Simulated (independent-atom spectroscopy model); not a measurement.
Calculated for a thin film: kinematic factor at the mean atomic weight, Rutherford cross section in the laboratory frame with L'Ecuyer screening, area = atoms × cross section. Energy loss, isotope splitting and nuclear resonances are left out, resolution is ideal, and atoms about as light as the ion give no peak. Conditions: 1.5 MeV ⁴He ions, scattering angle 170°.

Question: Which composition gives this spectrum?

```
energy (keV)  relative intensity
        1205                 5.6
        1260                35.2
        1316               100.0
```

In this model the signal per atom, relative to the largest, is 0.394 for the peak at 1205, 0.616 for the peak at 1260, 1.00 for the peak at 1316.

A. Zr₄GeSb₇
B. ZrGeSb
C. Zr₂Ge₂Sb₉
D. Zr₅GeSb₃

Answer: A. Assignments: 1205 Ge, 1260 Zr, 1316 Sb. Intensity over signal per atom gives Ge 5.6/0.394 ≈ 14, Zr 35.2/0.616 ≈ 57, Sb 100.0/1.00 ≈ 100, in the ratio 1 : 4 : 7.
